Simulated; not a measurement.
The relaxed structure here is a generated cell of Ru: the first start was made by placing the elements on the sites of a structure type, and the end was not matched to a known phase here, so it may be hypothetical. Known forms of Ru include space group No. 194.

One stationary structure of Ru. The numbers are results of PBE (plane waves to 420 eV, PAW, scalar-relativistic), not measurements.

```cif
data_Ru
_chemical_formula_sum 'Ru1'
_space_group_name_H-M_alt 'P 1'
_space_group_IT_number 1
_cell_length_a 2.66109
_cell_length_b 2.66109
_cell_length_c 2.66109
_cell_angle_alpha 105.325
_cell_angle_beta 105.325
_cell_angle_gamma 118.126
loop_
_space_group_symop_operation_xyz
  'x, y, z'
loop_
_atom_site_label
_atom_site_type_symbol
_atom_site_fract_x
_atom_site_fract_y
_atom_site_fract_z
_atom_site_occupancy
Ru1 Ru 0.00000 0.00000 0.00000 1
```

Task: Determine the symmetry and give the standard cell with its independent sites.

Result: Space group I4/mmm (No. 139); a = b = 3.228 Å, c = 2.736 Å, α = β = γ = 90.00°

```csv
atom,site,symmetry,x,y,z
Ru,2a,4/mmm,0.0000,0.0000,0.0000
```

This is the AFLOW prototype A_tI2_139_a (A_a).

Each Ru atom has eight neighbours at 2.66 Å and two more at 2.74 Å, along c.

The volume per atom is 14.25 Å³ and the density is 11.77 g/cm³. The band gap comes out as zero (metallic) and the density of states at the Fermi level is about 2.7 states/eV/atom (0.05 eV Fermi–Dirac broadening, 22×22×22 k-mesh).

No spin polarisation in the result. A magnetic state may lie lower.

The run could not lose the symmetry of its start: the end is stationary, and may be a saddle point rather than a minimum.
